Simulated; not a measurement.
Input file for the program:

Input:
```yaml
crystal:
  lattice:
    - [4.9491978444, 0.0, 0.0]
    - [-2.4745989222, 4.2861310616, 0.0]
    - [0.0, 0.0, 5.4418782662]
  atoms:
    - { symbol: Si, position: [0.5296430626, 0.5296430626, 0.0] }
    - { symbol: Si, position: [0.4703569374, 0.0, 0.3333333333] }
    - { symbol: Si, position: [0.0, 0.4703569374, 0.6666666667] }
    - { symbol: O, position: [0.2669438464, 0.4125112589, 0.7855042538] }
    - { symbol: O, position: [0.5874887411, 0.8544325876, 0.1188375871] }
    - { symbol: O, position: [0.1455674124, 0.7330561536, 0.4521709204] }
    - { symbol: O, position: [0.4125112589, 0.2669438464, 0.2144957462] }
    - { symbol: O, position: [0.8544325876, 0.5874887411, 0.8811624129] }
    - { symbol: O, position: [0.7330561536, 0.1455674124, 0.5478290796] }
kpoints:
  mp_grid: { grid: [7, 7, 5] }
hamiltonian:
  xc: pbesol
  pseudopotentials: { paw: { folder: ./paw }, kind: paw }
scf:
  occupations: { method: fixed }
dielectric: { raman: true }
```

Output (shortened):

```
Pseudopotential: Si, paw, valence charge 4
Pseudopotential: O, paw, valence charge 6
Functional definition: PBEsol
Crystal: 9 atoms, lattice volume = 115.438 Å³
Basis set: ecut = 420 eV, 2221 PW (Γ), exchange–correlation on 72×72×96 points (8 copies of the dense FFT grid, shifted against one another)
Bands: 33, of which v1, the nominal top of the filled ones, is band 24 counted from 1 (23 counted from 0)
Symmetry: 6 space group operations
k-points: 123 of 245 (irreducible under 1 space group operation, time reversal used)
SCF iter   1: F=—  HF=-5244.197544 eV  |F-HF|=—  |Δ(HF+E_count)|=         —  Δρ=1.22e-1  dr2=1.55e1  ethr=3.10e-3  ⟨swp⟩=5.0  Hψ=17351  notcnv=0  defer=781
preconditioner: auto → Resta (q_TF=auto, 2.357 Å⁻¹)
SCF iter   2: F=—  HF=-5239.969824 eV  |F-HF|=—  |Δ(HF+E_count)|=    4.23e0  Δρ=4.28e-2  dr2=8.71e-1  ethr=3.10e-3  ⟨swp⟩=3.0  Hψ=9250  notcnv=0  defer=740
SCF iter   3: F=—  HF=-5239.876479 eV  |F-HF|=—  |Δ(HF+E_count)|=   9.33e-2  Δρ=2.06e-2  dr2=2.74e-1  ethr=1.81e-3  ⟨swp⟩=2.0  Hψ=4015  notcnv=0  defer=842
SCF iter   4: F=—  HF=-5239.871964 eV  |F-HF|=—  |Δ(HF+E_count)|=   4.52e-3  Δρ=1.52e-3  dr2=2.32e-3  ethr=5.71e-4  ⟨swp⟩=3.0  Hψ=6837  notcnv=0  defer=854
SCF iter   5: F=—  HF=-5239.876728 eV  |F-HF|=—  |Δ(HF+E_count)|=   4.76e-3  Δρ=2.99e-4  dr2=1.68e-4  ethr=4.83e-6  ⟨swp⟩=3.0  Hψ=6923  notcnv=0  defer=860
SCF iter   6: F=—  HF=-5239.877017 eV  |F-HF|=—  |Δ(HF+E_count)|=   2.89e-4  Δρ=8.70e-5  dr2=1.37e-5  ethr=3.51e-7  ⟨swp⟩=2.0  Hψ=6200  notcnv=0  defer=860
SCF iter   7: F=—  HF=-5239.877038 eV  |F-HF|=—  |Δ(HF+E_count)|=   2.12e-5  Δρ=1.54e-5  dr2=3.21e-7  ethr=2.86e-8  ⟨swp⟩=2.0  Hψ=6875  notcnv=0  defer=826
SCF iter   8: F=—  HF=-5239.877038 eV  |F-HF|=—  |Δ(HF+E_count)|=   3.38e-7  Δρ=2.75e-6  dr2=9.53e-9  ethr=6.69e-10  ⟨swp⟩=2.0  Hψ=6903  notcnv=0  defer=395
SCF iter  10: F=-5239.877038 eV  HF=-5239.877038 eV  |F-HF|=8.19e-12  |Δ(HF+E_count)|=  2.42e-10  Δρ=5.76e-8  dr2=4.61e-12  ethr=1.00e-12  ⟨swp⟩=14.0  Hψ=20226  notcnv=0
SCF 1 converged in 10 iterations: F = -5239.877038 eV  dr2 = 4.61e-12
NSCF: frozen V_eff on 9 k-points
DFPT response loops at Γ: preconditioner auto → none (the input reference at scf.mixing.eps_inf says where Resta's filter doesn't serve); β = 0.50 …
── the response to a field inside a basis, on 8×8×6 k-points: an SCF that follows is theirs, and a resumed run solves both again ──
Crystal: 9 atoms, lattice volume = 115.438 Å³
Bands: 25, of which v1, the nominal top of the filled ones, is band 24 counted from 1 (23 counted from 0)
k-points: 108 of 384 (irreducible under 2 space group operations, time reversal used)
SCF iter   1: F=—  HF=-5239.843198 eV  |F-HF|=—  |Δ(HF+E_count)|=         —  Δρ=2.80e-4  dr2=2.31e-5  ethr=1.00e-1
preconditioner: auto → Resta (q_TF=auto, 2.357 Å⁻¹)
SCF iter   2: F=—  HF=-5239.843203 eV  |F-HF|=—  |Δ(HF+E_count)|=   4.89e-6  Δρ=1.16e-4  dr2=5.70e-6  ethr=4.81e-8
SCF iter   3: F=—  HF=-5239.843206 eV  |F-HF|=—  |Δ(HF+E_count)|=   2.91e-6  Δρ=4.27e-5  dr2=6.20e-7  ethr=1.19e-8
SCF iter   4: F=—  HF=-5239.843206 eV  |F-HF|=—  |Δ(HF+E_count)|=   3.08e-7  Δρ=3.37e-6  dr2=1.51e-8  ethr=1.29e-9
SCF iter   5: F=—  HF=-5239.843206 eV  |F-HF|=—  |Δ(HF+E_count)|=   1.05e-8  Δρ=4.98e-7  dr2=3.89e-10  ethr=3.14e-11
SCF iter   6: F=-5239.843206 eV  HF=-5239.843206 eV  |F-HF|=5.46e-11  |Δ(HF+E_count)|=  9.29e-10  Δρ=1.01e-7  dr2=1.20e-11  ethr=1.00e-12
SCF 1 converged in 6 iterations: F = -5239.843206 eV  dr2 = 1.20e-11
DFPT response loops at Γ: mixed as the last ones told, above
DFPT response loops at Γ: mixed as the last ones told, above
DFPT response loops at Γ: mixed as the last ones told, above
SCF converged after 10 iterations
Free energy (F): -5239.877038 eV
Harris-Foulkes:  -5239.877038 eV  (|F-HF|=8.19e-12)
Internal energy: -5239.877038 eV  (E = F + TS)
E sigma→0 (E₀):  -5239.877038 eV
Fermi energy:    2.235770 eV
--- Per-component energies (eV) ---
  E_band       = -216.985875
  E_kinetic    = 1161.499854
  E_local      = -2938.391382  (includes V_loc(G=0)·N_el)
  E_nonlocal   = 382.532310
  E_hartree    = 1071.133409
  E_xc         = -594.896078
  E_vxc        = -691.568899  (∫ρ·V_xc dr)
  E_paw        = -2441.940265  (= ΣΔE_a)
  E_vpaw       = -273.329619  (= ΣTr[D̂ρ^β])
  E_aug_tail   = 0.005018  (compensation charges beyond the density's cutoff)
  E_ewald      = -1880.126314
  E_core_change = 0.306410  (= ΣΔE_core)
  E_smearing   =  0.000000  (= −TS)
  E_closure    =  0.000000  (closes the sum)
  Σ components = -5239.877038   (vs F -5239.877038, Δ=0.00e0)
  [band-id]    e_kinetic+e_local+e_nonlocal+2·e_hartree+e_vxc+e_vpaw+e_augmentation_tail = -216.985899   (vs E_band -216.985875, Δ=-2.39e-5)
--- Band table (eV; the first three rows and the last of 123) ---
  k-point 0: bands = ["-17.0058", "-15.4962", "-15.4962", "-14.8538", "-14.8348", "-14.8348", "-5.9606", "-5.9606", "-3.1338", "-3.1268", "-2.9311", "-2.9311", "-0.6523", "-0.6523", "-0.4367", "-0.1873", "0.7909", "0.7909", "0.8084", "1.2414", "1.2414", …
  k-point 1: bands = ["-16.9286", "-15.9369", "-15.1193", "-14.8534", "-14.8437", "-14.8245", "-6.6279", "-5.1377", "-3.2904", "-3.1823", "-3.1648", "-2.6185", "-0.7450", "-0.4556", "-0.3829", "-0.0570", "0.5950", "0.7146", "0.7807", "0.8717", "1.2157", …
  k-point 2: bands = ["-16.7052", "-16.3605", "-14.8971", "-14.8520", "-14.8492", "-14.8175", "-7.0043", "-4.3203", "-3.6707", "-3.3097", "-3.2898", "-2.3732", "-0.5987", "-0.3512", "-0.3370", "0.1549", "0.3529", "0.4242", "0.5587", "0.7472", "1.0606", …
  k-point 122: bands = ["-16.5873", "-15.9963", "-15.4410", "-14.9132", "-14.8875", "-14.8508", "-6.1333", "-5.0554", "-3.8393", "-3.1138", "-2.8505", "-2.5128", "-0.9268", "-0.5647", "-0.3490", "0.0053", "0.2815", "0.5507", "0.7444", "1.0701", "1.3082", …
--- Dielectric response (ions clamped): 2 representative field directions + reference, on 123 of 245 k-points (Σ response iterations 17) ---
  ε∞ (high-frequency dielectric tensor):
        2.486404     0.000000     0.000000
        0.000000     2.486404     0.000000
        0.000000     0.000000     2.518974
  Born effective charges Z* (e; rows j = field, columns β = displacement):
    site 0:
         3.50665   -0.29416    0.27024
        -0.29416    3.16698   -0.15602
        -0.23242    0.13419    3.45553
    site 1:
         2.99715    0.00000    0.00000
         0.00000    3.67649    0.31204
         0.00000   -0.26837    3.45553
    site 2:
         3.50665    0.29416   -0.27024
         0.29416    3.16698   -0.15602
         0.23242    0.13419    3.45553
    site 3:
        -2.28925   -0.08189   -0.82014
        -0.02989   -1.04757   -0.06578
        -0.82416   -0.13798   -1.72776
    site 4:
        -1.40639    0.53960    0.46704
         0.59161   -1.93042   -0.67737
         0.53157   -0.64475   -1.72776
    site 5:
        -1.30959   -0.53572    0.35310
        -0.48371   -2.02723    0.74315
         0.29258    0.78273   -1.72776
    site 6:
        -1.30959    0.53572   -0.35310
         0.48371   -2.02723    0.74315
        -0.29258    0.78273   -1.72776
    site 7:
        -2.28925    0.08189    0.82014
         0.02989   -1.04757   -0.06578
         0.82416   -0.13798   -1.72776
    site 8:
        -1.40639   -0.53960   -0.46704
        -0.59161   -1.93042   -0.67737
        -0.53157   -0.64475   -1.72776
  Z* charge neutrality: 1.983e-5 e pre-enforcement
  k-mesh period / interband length: 27.2 Å / 0.99 Å = 27.62 at k = (0.0000, 0.0000, 0.0000), direct gap 6.033 eV — 14 or more, which is no proof of convergence
  Raman tensors (in the event stream and the table raman_tensors.tsv) …
```

Cost: around 19 core-minutes (rough) on shared cores.

Space group P3_121. The PBEsol relaxation kept the symmetry of its start.

Potentials: the earlier of the program's two PAW sets. The files were generated under PBE; for other functionals the program regenerates the frozen cores, and for LDA and PBEsol the local potential too.

The program is a plane-wave DFT code.
